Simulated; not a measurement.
BaO$_{2}$ (MoSi2 or CaC2 type, I4/mmm), PBE (plane waves, PAW), all energies at zero smearing, with the estimated change up to a 700 eV cutoff added, with one set of potentials and settings (totals compare only within such a set). Cell of 3 atoms (1 Ba, 2 O): -7085.137 eV.

| element | reference phase | E (eV/atom) |
|---|---|---|
| Ba | Im-3m, 1 atoms in the cell | -5949.5401 |
| O | C2/m, 4 atoms in the cell, spin-polarised | -565.0000 |

Formation energy per atom, worked out: (-7085.137 − 1×(-5949.5401) − 2×(-565.0000))/3 = -1.866 eV/atom (-180 kJ per mol of atoms), at 0 K, without zero-point energy or fitted corrections.

The workflow started from an entry of the Crystallography Open Database (COD). Whether it is the stable phase at ambient conditions was not checked. The cell was relaxed with PBE under the symmetry of its start; its stability against distortions is not shown here. The references are the lowest solids computed at this level, not always the standard phases (solids in place of the gases). Spin–orbit coupling is left out wherever it is not named.

Potentials: the later of the program's two PAW sets.
